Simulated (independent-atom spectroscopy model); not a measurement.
# X-ray reflectivity of CuO / Al₂O₃ / CaF₂ / GaN / Si

Model calculation of the specular X-ray reflectivity by Parratt recursion with Névot-Croce roughness and Henke factors; no beam divergence or background; θ is the grazing angle of incidence, not 2θ. Photon energy 8047.8 eV; layers from the top.

```csv
layer,density (g/cm³),thickness (nm),roughness of its top (nm)
CuO,6.07,3.08,0.95
Al₂O₃,3.41,23.1,0.88
CaF₂,2.71,4.54,0.52
GaN,5.84,5.01,0.41
Si,2.33,substrate,0.17
```

| θ (°) | log₁₀ R |
| --- | --- |
| 0.08 | 0.00 |
| 0.11 | -0.01 |
| 0.14 | -0.01 |
| 0.17 | -0.01 |
| 0.2 | -0.01 |
| 0.23 | -0.02 |
| 0.26 | -0.05 |
| 0.29 | -1.02 |
| 0.32 | -0.49 |
| 0.35 | -2.42 |
| 0.38 | -0.78 |
| 0.41 | -0.85 |
| 0.44 | -2.12 |
| 0.47 | -1.38 |
| 0.5 | -1.07 |
| 0.53 | -1.39 |
| 0.56 | -3.24 |
| 0.59 | -1.79 |
| 0.62 | -1.54 |
| 0.65 | -1.85 |
| 0.68 | -3.22 |
| 0.71 | -2.48 |
| 0.74 | -2.15 |
| 0.77 | -2.40 |
| 0.8 | -3.15 |
| 0.83 | -2.99 |
| 0.86 | -2.80 |
| 0.89 | -3.11 |
| 0.92 | -3.46 |
| 0.95 | -3.17 |
| 0.98 | -3.24 |
| 1.01 | -3.96 |
| 1.04 | -3.92 |
| 1.07 | -3.39 |
| 1.1 | -3.50 |
| 1.13 | -4.36 |
| 1.16 | -4.07 |
| 1.19 | -3.52 |
| 1.22 | -3.53 |
| 1.25 | -3.87 |
| 1.28 | -3.89 |
| 1.31 | -3.62 |
| 1.34 | -3.59 |
| 1.37 | -3.77 |
| 1.4 | -3.87 |
| 1.43 | -3.80 |
| 1.46 | -3.83 |
| 1.49 | -4.01 |
| 1.52 | -4.17 |
| 1.55 | -4.20 |

The reflectivity stays below one half from 0.29° on. Away from its ends the grid shows 11 minima deeper than 0.02 in log₁₀ R, and log₁₀ R is -4.2 at 1.55°.
